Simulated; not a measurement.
# LiZrN: competing structures

Level of theory: DFT PBE, scalar-relativistic, plane waves, PAW. All cells share a 420 eV cutoff and Γ-centred k meshes spaced at most about 0.3 Å⁻¹ (about 0.25 or finer for metals, 2π included). No spin polarisation.

The zero of energy is the elements' standard structures at the same level (N₂ as a molecule); no fitted shifts are applied.

Temperature and zero-point effects are left out. Only the structures computed here compete, so a lower one can exist. For metals, differences of a few meV/atom aren't resolved.

Invented guesses were relaxed alike, and ends that match in structure were merged. ΔE counts from the first row. Coordination counts N atoms around Li and Zr (those within 1.25 times the shortest such distance or 1.15 times the sum of covalent radii; the shortest distance is added where it is long for a bond). The ends were matched against large subsets of the Crystallography Open Database and the Materials Project, so a missing match doesn't prove that a structure is unreported.

```json
{"#": "1", "reached from": "a relaxed cell, shaken at random and relaxed again", "type and space group": "Cmmm (No. 65)", "atoms": "6", "Å³/atom": "13.6", "coordination": "Li 2, Zr 4", "ΔE (meV/atom)": "0", "gap on mesh (eV)": "0.00", "in databases": "no match"}
{"#": "2", "reached from": "random cell", "type and space group": "P4/mmm (No. 123)", "atoms": "3", "Å³/atom": "13.6", "coordination": "Li 2, Zr 4", "ΔE (meV/atom)": "3", "gap on mesh (eV)": "0.00", "in databases": "no match"}
{"#": "3", "reached from": "TiClO type (Pmmn)", "type and space group": "Pmmn (No. 59)", "atoms": "6", "Å³/atom": "16.4", "coordination": "Li 2 from 3.1 Å, Zr 5", "ΔE (meV/atom)": "99", "gap on mesh (eV)": "0.00", "in databases": "no match"}
```

The first two are tied within the noise. The first: Space group Cmmm (No. 65), orthorhombic, a = 6.302 Å, b = 8.216 Å, c = 3.152 Å. Li has 2 N at 2.06 Å, 1 Li at 2.93 Å and 8 Zr at 3.02–3.05 Å; Zr is surrounded by 4 N at 2.23 Å, 8 Li at 3.02–3.05 Å and 4 Zr at 3.15–3.16 Å; N is surrounded by 2 Li at 2.06 Å and 4 Zr at 2.23 Å. Its energy over the elements is −1.00 eV/atom. It lies below the elements, which doesn't yet make it stable against other compounds or structures. An observed structure of this formula, if there is one, may be missing.

```xyz
6
Lattice="3.1510 -4.1079 0.0000 3.1510 4.1079 0.0000 0.0000 0.0000 3.1515" Properties=species:S:1:pos:R:3 pbc="T T T"
Li    1.6850    0.0000    1.5758
Li    4.6170    0.0000    1.5758
Zr    3.1510   -2.1627    0.0000
Zr    3.1510    2.1627    0.0000
N     1.5755   -2.0539    1.5758
N     1.5755    2.0539    1.5758
```

The second: Space group P4/mmm (No. 123), tetragonal, a = 3.156 Å, c = 4.098 Å. Li is surrounded by 2 N at 2.05 Å and 8 Zr at 3.03 Å; around Zr lie 4 N at 2.23 Å, 8 Li at 3.03 Å and 4 Zr at 3.16 Å; N has 2 Li at 2.05 Å and 4 Zr at 2.23 Å. Counting N atoms around Li and Zr, the first and the second both have Li 2, Zr 4. The first is the arrangement of the second in a distorted form. Cells relaxed within their symmetry can be saddle points.
